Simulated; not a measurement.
## Profile along the Nb–Nb line in Nb3Au (A15, Cr3Si type)

Nb3Au (A15, Cr3Si type)

```
CELL_PARAMETERS angstrom
      5.21613     0.00000     0.00000
      0.00000     5.21613     0.00000
      0.00000     0.00000     5.21613
ATOMIC_POSITIONS crystal
  Nb 0.50000 0.25000 0.00000
  Nb 0.50000 0.75000 0.00000
  Nb 0.25000 0.00000 0.50000
  Nb 0.75000 0.00000 0.50000
  Nb 0.00000 0.50000 0.25000
  Nb 0.00000 0.50000 0.75000
  Au 0.50000 0.50000 0.50000
  Au 0.00000 0.00000 0.00000
```

Fields along a shortest Nb–Nb line of a {100} plane (2.61 Å), from Nb to Nb, interpolated on the slice's grid (step about 0.2 Å). These are r2SCAN (plane waves to 500 eV, PAW, scalar-relativistic) values and carry that method's errors. k mesh 9×9×9. Near the nuclei the fields are pseudised (PAW); where an atom keeps semicore shells as valence, they peak there. Nb3Au is run without spin polarisation. Nb3Au was relaxed with its symmetry unable to fall. Spin-orbit coupling is left out, though Au is heavy.

```tsv
distance from Nb (Å)	valence electron density (e/Å³)	electron localisation function
0.00	4.17	x
0.13	4.48	x
0.26	4.99	x
0.39	5.03	x
0.52	4.29	0.76
0.65	3.06	0.76
0.78	1.88	0.66
0.91	1.10	0.52
1.04	0.68	0.37
1.17	0.50	0.30
1.30	0.46	0.30
1.44	0.50	0.30
1.57	0.68	0.37
1.70	1.10	0.52
1.83	1.88	0.66
1.96	3.06	0.76
2.09	4.29	0.76
2.22	5.03	x
2.35	4.99	x
2.48	4.48	x
2.61	4.17	x
```

x: too close to a nucleus for the ELF to mean much.

Density on the Nb–Nb line (2.61 Å) at its midpoint: 0.46 e/Å³. ELF at that point: 0.30.
